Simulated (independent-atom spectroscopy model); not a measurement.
## X-ray reflectivity of Al / Si

Model calculation of the specular X-ray reflectivity by Parratt recursion with Névot-Croce roughness and Henke factors; no beam divergence or background; θ is the grazing angle of incidence, not 2θ. Photon energy 8047.8 eV; layers from the top.

```
layer  density (g/cm³)  thickness (nm)  roughness of its top (nm)
   Al             2.36            3.15                       0.83
   Si             2.33       substrate                        0.3
```

```tsv
θ (°)	log₁₀ R
0.1	-0.01
0.15	-0.02
0.2	-0.04
0.25	-0.86
0.3	-1.45
0.35	-1.84
0.4	-2.16
0.45	-2.43
0.5	-2.68
0.55	-2.90
0.6	-3.10
0.65	-3.29
0.7	-3.47
0.75	-3.65
0.8	-3.81
0.85	-3.97
0.9	-4.12
0.95	-4.27
1	-4.42
1.05	-4.56
1.1	-4.70
1.15	-4.84
1.2	-4.97
1.25	-5.11
1.3	-5.24
1.35	-5.38
1.4	-5.51
1.45	-5.66
1.5	-5.80
1.55	-5.95
1.6	-6.10
1.65	-6.26
1.7	-6.42
1.75	-6.59
1.8	-6.78
1.85	-6.97
1.9	-7.17
1.95	-7.38
2	-7.61
2.05	-7.85
```

The reflectivity stays below one half from 0.25° on. Away from its ends the grid shows no minima deeper than 0.02 in log₁₀ R, and log₁₀ R is -7.9 at 2.05°.
